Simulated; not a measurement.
The start is a relaxed Ti cell, doubled along one cell vector, shaken by Gaussian noise of σ = 0.08 Å a coordinate. Cell shape, volume and atoms are optimised at zero target pressure with PBE (plane waves to 420 eV, PAW, scalar-relativistic). The first steps use a coarse 14×7×14 k-mesh.

The start:
```yaml
crystal:
  lattice:
    - [-1.62785, 1.62785, 1.62785]
    - [3.25570, -3.25570, 3.25570]
    - [1.62785, 1.62785, -1.62785]
  atoms:
    - { symbol: Ti, position: [0.00335, 0.98660, 0.95160] }
    - { symbol: Ti, position: [0.01148, 0.51508, 0.05960] }
```

Problem. How much energy is released per atom?

Solution. 0.10 eV/atom.

Problem. How does the volume change?

Solution. +0.8 %, from 17.25 to 17.39 Å³/atom.

Problem. Is the parent structure recovered?

Solution. It does not go back: it reaches P6₃/mmc (No. 194), hcp (Mg type), 0.11 eV/atom below the parent.

Problem. How do the shortest distances between atoms change?

Solution. The closest pairs of elements (up to four, under 3.6 Å), start → end: Ti–Ti 2.67 → 2.88 Å.

Problem. Give the final cell and atomic positions.

Solution. 
```cif
data_Ti2
_chemical_formula_sum 'Ti2'
_space_group_name_H-M_alt 'P63/mmc'
_space_group_IT_number 194
_space_group_name_Hall '-P 6c 2c'
_cell_length_a 2.93860
_cell_length_b 2.93860
_cell_length_c 4.65061
_cell_angle_alpha 90.000
_cell_angle_beta 90.000
_cell_angle_gamma 120.000
loop_
_atom_site_label
_atom_site_type_symbol
_atom_site_symmetry_multiplicity
_atom_site_Wyckoff_symbol
_atom_site_fract_x
_atom_site_fract_y
_atom_site_fract_z
_atom_site_occupancy
Ti1 Ti 2 c 0.33333 0.66667 0.25000 1
```

Final values are on a 18×18×10 k-mesh of the relaxed cell. No spin polarisation in the result.

The run could not lose the symmetry of its start.
